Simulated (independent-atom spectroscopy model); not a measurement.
Computed as the mass-weighted sum of elemental attenuation coefficients from the Elam tables. Densities come from database cells, mostly DFT-relaxed, and some compounds are hypothetical. Photon energy 17.48 keV.

Question: Which material comes closest to a target of 45 for μ/ρ (cm²/g)?
A. ZrTi₄Be₅ (4.118 g/cm³)
B. LaMg₂Cu₉ (7.152 g/cm³)
C. GdReB₄ (10.179 g/cm³)
D. GeBr₂F₁₀ (3.631 g/cm³)
E. PrCrGe₃ (7.32 g/cm³)
F. CoB₃Mo₃ (8.832 g/cm³)

Answer: B. The values are ZrTi₄Be₅ 18.16; CoB₃Mo₃ 20.64; GeBr₂F₁₀ 39.64; LaMg₂Cu₉ 45.20; PrCrGe₃ 53.35; GdReB₄ 71.98.
